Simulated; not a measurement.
The relaxed structure here is a generated cell of ZnCu: the first start was made by placing the elements on the sites of a structure type, and the end was not matched to a known phase here, so it may be hypothetical. Known forms of ZnCu include space group No. 221.

The end point of a relaxation of ZnCu. Space group I4₁/amd (No. 141). All values below come from PBE (plane waves to 420 eV, PAW, scalar-relativistic).

```cif
data_Cu2Zn2
_chemical_formula_sum 'Cu2 Zn2'
_space_group_name_H-M_alt 'P 1'
_space_group_IT_number 1
_cell_length_a 4.67962
_cell_length_b 4.67962
_cell_length_c 4.67962
_cell_angle_alpha 133.999
_cell_angle_beta 133.999
_cell_angle_gamma 67.089
loop_
_space_group_symop_operation_xyz
  'x, y, z'
loop_
_atom_site_label
_atom_site_type_symbol
_atom_site_fract_x
_atom_site_fract_y
_atom_site_fract_z
_atom_site_occupancy
Cu1 Cu 0.75000 0.25000 0.50000 1
Cu2 Cu 0.00000 0.00000 0.00000 1
Zn1 Zn 0.25000 0.75000 0.50000 1
Zn2 Zn 0.50000 0.50000 0.00000 1
```

For ZnCu, the volume per atom is 13.04 Å³. The band gap is zero (metallic), the density of states at the Fermi level comes out as about 0.22 states/eV/atom (0.05 eV Fermi–Dirac broadening, 18×18×18 k-mesh) and the shortest distances is Cu–Zn 2.59 Å; Cu–Cu 2.67 Å; Zn–Zn 2.67 Å. The k-mesh comes out as 18×18×18.

Band energies at high-symmetry points (eV from the Fermi level; labels of this space group; no spin-orbit coupling), from −5 eV up to 2.9 eV:

```
point                                                                           energies
-----  ---------------------------------------------------------------------------------
Γ                      -3.80 -3.47 -3.47 -3.36 -3.14 -2.98 -2.80 -2.80 -2.66 -2.60 -0.77
X      -3.71 -3.71 -3.31 -3.31 -2.67 -2.67 -2.63 -2.63 -2.20 -2.20 -1.83 -1.83 1.31 1.31
P                -3.85 -3.85 -3.16 -3.16 -3.12 -3.12 -2.65 -2.65 -2.03 -2.03 -1.79 -1.79
N                 -4.24 -3.67 -3.60 -3.54 -3.32 -2.94 -2.85 -2.71 -2.43 -2.26 -0.38 0.52
M                  -3.58 -3.58 -3.46 -3.46 -2.80 -2.80 -2.49 -2.49 -2.33 -2.33 0.43 0.43
S                            -3.76 -3.64 -3.30 -3.21 -3.11 -2.85 -2.68 -2.37 -2.23 -2.20
S0                           -3.76 -3.64 -3.30 -3.21 -3.11 -2.85 -2.68 -2.37 -2.23 -2.20
R      -3.95 -3.95 -3.32 -3.32 -3.19 -3.19 -2.63 -2.63 -2.29 -2.29 -1.72 -1.72 2.82 2.82
```

No spin polarisation in the result.

It was reached from a disturbed copy of a Immm (No. 71) cell, against which it lies -0.21 eV/atom.
